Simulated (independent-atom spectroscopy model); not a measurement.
Simulated ion backscattering from a thin film (Rutherford cross sections with L'Ecuyer screening, mean atomic weights, no energy loss or resonances); ideal resolution, and atoms about as light as the ion give no peak. Conditions: 0.2 MeV ¹H ions, scattering angle 150°.

Q: Which composition gives this spectrum?

```
energy (keV)  relative intensity
       115.9                 1.8
       158.1                22.2
       187.6               100.0
```

In this model the signal per atom, relative to the largest, is 0.0121 for the peak at 115.9, 0.0887 for the peak at 158.1, 1.00 for the peak at 187.6.

A. Li₃Co₂O₅
B. LiCo₂O₄
C. Li₃Co₄O₈
D. Li₈CoO₆

A: A. Assignments: 115.9 Li, 158.1 O, 187.6 Co. Intensity over signal per atom gives Li 1.8/0.0121 ≈ 150, O 22.2/0.0887 ≈ 250, Co 100.0/1.00 ≈ 100, in the ratio 3 : 5 : 2.
